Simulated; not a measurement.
A starting guess for ZrO2:

```yaml
crystal:
  lattice:
    - [0.00000, 2.57167, 2.57167]
    - [2.57167, 0.00000, 2.57167]
    - [2.57167, 2.57167, 0.00000]
  atoms:
    - { symbol: Zr, position: [0.00000, 0.00000, 0.00000] }
    - { symbol: O, position: [0.25000, 0.25000, 0.25000] }
    - { symbol: O, position: [0.75000, 0.75000, 0.75000] }
```

**Question.** What pressure does plane-wave PAW PBE find here?

**Answer.** -3.7 GPa.

**Question.** Cell and atoms are relaxed under the start's symmetry. What changes?

**Answer.** The volume shrinks by 1.6 % and the energy changes by -2 meV/atom; space group Fm-3m. Structure at the end of this first relaxation, on an 8×8×8 k-mesh:
```yaml
crystal:
  lattice:
    - [0.00000, 2.55794, 2.55794]
    - [2.55794, 0.00000, 2.55794]
    - [2.55794, 2.55794, 0.00000]
  atoms:
    - { symbol: Zr, position: [0.00000, 0.00000, 0.00000] }
    - { symbol: O, position: [0.25000, 0.25000, 0.25000] }
    - { symbol: O, position: [0.75000, 0.75000, 0.75000] }
```

This is a known high-temperature phase of the composition, computed here at zero pressure and temperature. Symmetry was held in the PBE relaxation; whether a distortion lowers the energy is not shown. No spin polarisation was allowed.

Potentials: the later of the program's two PAW sets.
